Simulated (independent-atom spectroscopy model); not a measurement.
Simulated without chemical shifts from Dirac-Slater cross sections, dipole angular factors and TPP-2M paths; analyser transmission is flat. The TPP-2M gap parameter is set to 0, which shortens the paths if the solid is an insulator. At this photon energy non-dipole terms are ignored and TPP-2M is extrapolated. Listed are full shells bound by more than 14 eV, with kinetic energy above 150 eV and area above 1 % of the strongest (a doublet is listed only if both partners pass the cuts on binding and kinetic energy, and then whole if its stronger partner passes 1 %); Auger lines and the 2s levels of N, O and F are left out, and shallow levels are bands in real solids. Conditions: photon energy 9251.7 eV, 60° between source and analyser; density 7.002 g/cm³.

Question: Which composition gives this spectrum?

| binding energy (eV) | relative intensity |
| --- | --- |
| 23.8 | 3.0 |
| 26.9 | 2.4 |
| 92.6 | 6.5 |
| 119.0 | 3.9 |
| 157.0 | 2.7 |
| 159.3 | 3.8 |
| 160.7 | 5.8 |
| 162.3 | 2.2 |
| 166.5 | 3.3 |
| 229.6 | 10.1 |
| 440.1 | 22.2 |
| 464.0 | 17.3 |
| 678.8 | 32.0 |
| 805.2 | 18.4 |
| 939.0 | 15.4 |
| 1433.9 | 37.0 |
| 1474.3 | 20.5 |
| 1652.0 | 55.6 |
| 2580.0 | 85.4 |
| 2688.0 | 65.3 |
| 3177.0 | 100.0 |
| 3696.0 | 51.8 |
| 3999.0 | 36.9 |

In this model the signal per atom, relative to the largest, is 1.00 for the peak at 3177.0, 0.278 for the peak at 1652.0.

A. Bi₈Se₉
B. Bi₃Se₄
C. Bi₂Se₃
D. BiSe₂

Answer: D. Assignments: 23.8 Bi 5d5/2, 26.9 Bi 5d3/2, 92.6 Bi 5p3/2, 119.0 Bi 5p1/2, 157.0 Bi 4f7/2, 159.3 Bi 5s, 160.7 Se 3p3/2, 162.3 Bi 4f5/2, 166.5 Se 3p1/2, 229.6 Se 3s, 440.1 Bi 4d5/2, 464.0 Bi 4d3/2, 678.8 Bi 4p3/2, 805.2 Bi 4p1/2, 939.0 Bi 4s, 1433.9 Se 2p3/2, 1474.3 Se 2p1/2, 1652.0 Se 2s, 2580.0 Bi 3d5/2, 2688.0 Bi 3d3/2, 3177.0 Bi 3p3/2, 3696.0 Bi 3p1/2, 3999.0 Bi 3s. Intensity over signal per atom gives Bi 100.0/1.00 ≈ 100, Se 55.6/0.278 ≈ 200, in the ratio 1 : 2.
